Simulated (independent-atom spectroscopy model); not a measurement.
## Angle-resolved photoemission from 23 nm La on GaN

Calculated: angle-resolved photoelectron peak ratio of a uniform film on a substrate, with effective attenuation lengths from TPP-2M inelastic mean free paths (nominal band gaps) corrected for elastic scattering by the single-scattering albedo, Dirac-Hartree-Slater cross sections, magic-angle geometry in the dipole approximation. Angles are from the surface normal. Film La (5.77 g/cm³) on GaN (6.15 g/cm³), photon energy 9251.7 eV, peaks La 2p3/2 (film) and Ga 2s (substrate).

Attenuation lengths: 5.29 nm for the film peak in the film, 10.3 nm for the substrate peak in the film and 9.61 nm in the substrate.

The ratio is R = R∞·[1 − exp(−d/(L_f cos θ))]/exp(−d/(L_s cos θ)), with L_f and L_s the first two lengths and R∞ = 2.973 the ratio of the bulk signals, which holds the third.

```tsv
emission angle (°)	film/substrate ratio
0	27.6
10	28.6
20	32.0
30	39.3
40	55.3
45	70.7
50	97.1
55	148
```
